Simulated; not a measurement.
Simulated powder pattern, Mo Kα, λ = 0.71073 Å (kinematic, ideal powder, no thermal factors, no anomalous dispersion; the 30 strongest lines at most, above 1 %, up to 2θ = 45°):

| 2θ (°) | I/Imax (%) |
|---|---|
| 10.17 | 1.8 |
| 14.40 | 100 |
| 17.65 | 1.6 |
| 20.41 | 33 |
| 25.07 | 45 |
| 29.03 | 22 |
| 32.54 | 20 |
| 35.75 | 7.4 |
| 38.72 | 23 |
| 41.51 | 3.3 |
| 44.16 | 11 |

The pattern belongs to a structure relaxed with the unnamed program at the PBEsol level (PAW).

Question: Which compound is it?
(A) WN, NiAs type
(B) Si3N4, P6_3/m (Si on 6h, N on 2d, N on 6h)
(C) YNbN3, cubic perovskite
(D) NbP, I4_1md (Nb on 4a, P on 4a)

Answer: C, YNbN3, cubic perovskite

Question: Give the lattice parameters.

Answer: a = 4.011 Å.

Space group Pm-3m (cubic perovskite). The start of the workflow was typed in or built on a structure type; neither database checked (COD, Materials Project) lists it. Whether it is the stable phase at ambient conditions was not checked. The cell was relaxed with PBEsol under the symmetry of its start. At this level the phase is dynamically unstable (imaginary phonons). The workflow began spin-polarised and lost its moments.

Potentials: the earlier of the program's two PAW sets. The files were generated under PBE; for other functionals the program regenerates the frozen cores, and for LDA and PBEsol the local potential too.
